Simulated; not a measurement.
A generated cell, not matched to a known phase here, of HfS₂: P4₂/mnm (No. 136), tP6, rutile type; a = 6.0237 Å, b = 6.0237 Å, c = 3.6520 Å, α = 90.00°, β = 90.00°, γ = 90.00°; Hf 2a (0.000, 0.000, 0.000); S 4f (0.301, 0.301, 0.000). These are PBEsol (plane waves to 420 eV, PAW, scalar-relativistic) values and carry that method's errors. Element references, the lowest calculated here: Hf (P6₃/mmc), S (Fddd).

Question: Predict the formation energy of this P4₂/mnm form of HfS2 from the elements from PBEsol.

Answer: -1.47 eV/atom.

A lower structure of this composition may exist. Known forms of HfS2 include space group No. 164.

Static energies, no anion corrections, no zero-point energy. Values are rounded to 0.01 eV/atom. Not shown to be the ambient phase of their composition (a lower form may be missing, and a cell relaxed within its start's symmetry can be a saddle point): HfS2 (P4₂/mnm). Spin-orbit coupling is missing from these energies, which matters for elements this heavy. The compounds carry no spin polarisation.
